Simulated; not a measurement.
Input file for the program:

Input:
```yaml
crystal:
  lattice:
    - [0.0, 2.5168795837, 2.5168795837]
    - [2.5168795837, 0.0, 2.5168795837]
    - [2.5168795837, 2.5168795837, 0.0]
  atoms:
    - { symbol: Sn, position: [0.0, 0.0, 0.0] }
    - { symbol: C, position: [0.75, 0.75, 0.75] }
kpoints:
  mp_grid: { grid: [10, 10, 10] }
basis: { xc_grid: 2 }
hamiltonian:
  xc: pbesol
  pseudopotentials: { paw: { folder: ./paw }, kind: paw }
scf:
  occupations: { method: gaussian, width: 0.01 }
relax:
  f_tol: 0.002
  max_steps: 60
  cell: { stress_tol: 0.015 }
output: { eigenvalues: true }
```

Output (shortened):

```
Pseudopotential: Sn, paw, valence charge 14
Pseudopotential: C, paw, valence charge 4
Functional definition: PBEsol
Crystal: 2 atoms, lattice volume = 31.887 Å³
Basis set: ecut = 420 eV, 609 PW (Γ), exchange–correlation on 48×48×48 points (8 copies of the dense FFT grid, shifted against one another)
Bands: 13, of which v1, the nominal top of the filled ones, is band 9 counted from 1 (8 counted from 0)
Symmetry: 24 space group operations
Space group: F-43m (ITA 216), of the structure as read, at distance tolerance 3.2e-5 Å
k-points: 47 of 1000 (time reversal used)
SCF iter   1: F=—  HF=-6196.071164 eV  |F-HF|=—  |Δ(HF+E_count)|=         —  Δρ=8.77e-2  dr2=3.91e0  ethr=3.10e-3  ⟨swp⟩=6.1  Hψ=3939  notcnv=0
preconditioner: auto → none
SCF iter   2: F=—  HF=-6195.110673 eV  |F-HF|=—  |Δ(HF+E_count)|=   9.60e-1  Δρ=3.19e-2  dr2=4.92e-1  ethr=3.10e-3  ⟨swp⟩=2.8  Hψ=1364  notcnv=0
SCF iter   3: F=—  HF=-6194.985587 eV  |F-HF|=—  |Δ(HF+E_count)|=   1.25e-1  Δρ=3.31e-3  dr2=1.82e-3  ethr=2.73e-3  ⟨swp⟩=2.0  Hψ=905  notcnv=0
SCF iter   4: F=—  HF=-6194.986856 eV  |F-HF|=—  |Δ(HF+E_count)|=   1.27e-3  Δρ=4.71e-4  dr2=5.28e-5  ethr=1.01e-5  ⟨swp⟩=3.1  Hψ=1302  notcnv=0
SCF iter   5: F=—  HF=-6194.986871 eV  |F-HF|=—  |Δ(HF+E_count)|=   1.43e-5  Δρ=1.09e-4  dr2=2.01e-6  ethr=2.93e-7  ⟨swp⟩=2.0  Hψ=969  notcnv=0
SCF iter   6: F=-6194.986870 eV  HF=-6194.986870 eV  |F-HF|=4.75e-9  |Δ(HF+E_count)|=   5.85e-7  Δρ=1.24e-5  dr2=3.32e-8  ethr=5.56e-10  ⟨swp⟩=6.7  Hψ=3112  notcnv=0
SCF 1 converged in 6 iterations: F = -6194.986870 eV  dr2 = 3.32e-8
relax step   1: F+E_penalty+E_count = -6194.98686995 eV  Δ(F+E_penalty+E_count) = +0.000e0 eV  max|allowed force component| = 2.220e-16 eV/Å  Δτ_max = 0.0000 Å  P = +0.012 GPa  Ω = 31.887 Å³  (6 SCF iters, dr2 threshold 1.00e-7 eV, accepted)
Crystal: 2 atoms, lattice volume = 31.887 Å³
iter 1 solved again at ethr=3.83e-7 eV; its pass at ethr=3.10e-3 eV (dr2=6.89e-5 eV) is discarded
SCF iter   1: F=—  HF=-6194.986867 eV  |F-HF|=—  |Δ(HF+E_count)|=         —  Δρ=1.39e-5  dr2=3.67e-8  ethr=3.83e-7  ⟨swp⟩=2.5  Hψ=5416  notcnv=0
preconditioner: auto → none
SCF iter   2: F=—  HF=-6194.986870 eV  |F-HF|=—  |Δ(HF+E_count)|=   2.98e-6  Δρ=5.50e-6  dr2=7.51e-9  ethr=2.04e-10  ⟨swp⟩=2.9  Hψ=1131  notcnv=0
SCF iter   3: F=—  HF=-6194.986870 eV  |F-HF|=—  |Δ(HF+E_count)|=   2.88e-9  Δρ=2.09e-6  dr2=9.52e-10  ethr=4.17e-11  ⟨swp⟩=2.0  Hψ=1032  notcnv=0
SCF iter   4: F=—  HF=-6194.986870 eV  |F-HF|=—  |Δ(HF+E_count)|=  3.66e-10  Δρ=6.12e-7  dr2=7.69e-11  ethr=5.29e-12  ⟨swp⟩=2.0  Hψ=850  notcnv=0
iter 5 did not close the SCF: its close was put off for the readings that it lacked (scf_convergence_deferred on its scf_iter line)
SCF iter   5: F=-6194.986870 eV  HF=-6194.986870 eV  |F-HF|=7.28e-12  |Δ(HF+E_count)|=  7.28e-12  Δρ=4.17e-8  dr2=3.68e-13  ethr=1.00e-12  ⟨swp⟩=2.4  Hψ=1008  notcnv=0
SCF iter   6: F=-6194.986870 eV  HF=-6194.986870 eV  |F-HF|=0.00e0  |Δ(HF+E_count)|=  1.82e-12  Δρ=8.10e-9  dr2=1.36e-14  ethr=1.00e-12  ⟨swp⟩=4.0  Hψ=2229  notcnv=0
SCF 2 converged in 6 iterations: F = -6194.986870 eV  dr2 = 1.36e-14
relax step   2: F+E_penalty+E_count = -6194.98686995 eV  Δ(F+E_penalty+E_count) = -4.275e-9 eV  max|allowed force component| = 2.591e-16 eV/Å  Δτ_max = 0.0000 Å  P = +0.012 GPa  Ω = 31.887 Å³  stress off target by 1.21e-2 GPa  SCF on the basis re-selected at …
basis re-selected at this cell: Δ(F+E_penalty+E_count) = -4.275e-9 eV, ΔP = +0.000 GPa vs the last step
the relaxation is at rest under the 24 symmetry operations that the run kept from its start: a minimum is not shown …
SCF converged after 6 iterations
Free energy (F): -6194.986870 eV
Harris-Foulkes:  -6194.986870 eV  (|F-HF|=0.00e0)
Internal energy: -6194.986870 eV  (E = F + TS)
E sigma→0 (E₀):  -6194.986870 eV
Fermi energy:    11.400275 eV
--- Per-component energies (eV) ---
  E_band       = -55.784188
  E_kinetic    = 253.868294
  E_local      = -1064.513522  (includes V_loc(G=0)·N_el)
  E_nonlocal   = 170.854862
  E_hartree    = 527.747266
  E_xc         = -170.904209
  E_vxc        = -137.736502  (∫ρ·V_xc dr)
  E_paw        = -4393.634602  (= ΣΔE_a)
  E_vpaw       = -333.752147  (= ΣTr[D̂ρ^β])
  E_aug_tail   = 0.000300  (compensation charges beyond the density's cutoff)
  E_ewald      = -1518.711199
  E_core_change = 0.305940  (= ΣΔE_core)
  E_smearing   =  0.000000  (= −TS)
  E_closure    = 0.000000  (closes the sum)
  Σ components = -6194.986870   (vs F -6194.986870, Δ=0.00e0)
  [band-id]    e_kinetic+e_local+e_nonlocal+2·e_hartree+e_vxc+e_vpaw+e_augmentation_tail = -55.784184   (vs E_band -55.784188, Δ=4.49e-6)
--- Forces (eV/Å), atoms counted from 1 ---
  atom   1  Sn     0.00000000     0.00000000     0.00000000
  atom   2  C      0.00000000     0.00000000     0.00000000
  max |Σ_I F_I| component: 7.40e-17 eV/Å
--- Stress (GPa, compression-positive) ---
        0.012119       0.000000       0.000000
        0.000000       0.012119       0.000000
        0.000000       0.000000       0.012119
  P = ⅓ Tr σ = 0.0121 GPa (0.121 kbar)
--- Band table (eV; the first three rows and the last of 47) ---
  k-point 0: bands = ["-10.0315", "-10.0315", "-10.0315", "-9.8803", "-9.8803", "-2.8954", "11.0138", "11.0138", "11.0138", "11.7866", "16.9339", "16.9339", "16.9339"]
  k-point 1: bands = ["-10.0343", "-10.0241", "-10.0241", "-9.8804", "-9.8804", "-2.7362", "9.7331", "10.8649", "10.8649", "12.6100", "16.7092", "17.1338", "17.1338"]
  k-point 2: bands = ["-10.0421", "-10.0076", "-10.0076", "-9.8779", "-9.8779", "-2.2645", "7.8381", "10.5196", "10.5196", "13.1766", "16.6495", "17.5004", "17.5004"]
  k-point 46: bands = ["-10.0854", "-9.9469", "-9.9347", "-9.8719", "-9.8541", "1.2982", "3.8235", "6.8980", "7.0898", "14.8016", "16.3254", "18.3211", "19.3345"]
--- Relaxed structure (1 steps of the walk, 1 accepted, 1 SCFs on fresh bases) ---
  F+E_penalty+E_count = -6194.98686995 eV   max|allowed force component| = 2.591e-16 eV/Å   (the final SCF, on the basis selected at the relaxed cell)
  cell:  # Å, volume = 31.8873 Å³
    - [0.0, 2.5168795837, 2.5168795837]
    - [2.5168795837, 0.0, 2.5168795837]
    - [2.5168795837, 2.5168795837, 0.0]
  atoms:
    - { symbol: Sn, position: [0.0, 0.0, 0.0] }
    - { symbol: C, position: [0.75, 0.75, 0.75] }
```

Cost: very roughly 5 core-seconds on shared cores.

The start of the workflow was typed in or built on a structure type; neither database checked (COD, Materials Project) lists it. Whether it is the stable phase at ambient conditions was not checked. The PBEsol relaxation kept the symmetry of its start; of distortions, only those at the zone centre were tested. Its formation energy is positive at this level, so the cell may be metastable or incomplete. Spin–orbit coupling is left out wherever it is not named.

Potentials: the earlier of the program's two PAW sets. The files were generated under PBE; for other functionals the program regenerates the frozen cores, and for LDA and PBEsol the local potential too.

The program is a plane-wave DFT code.
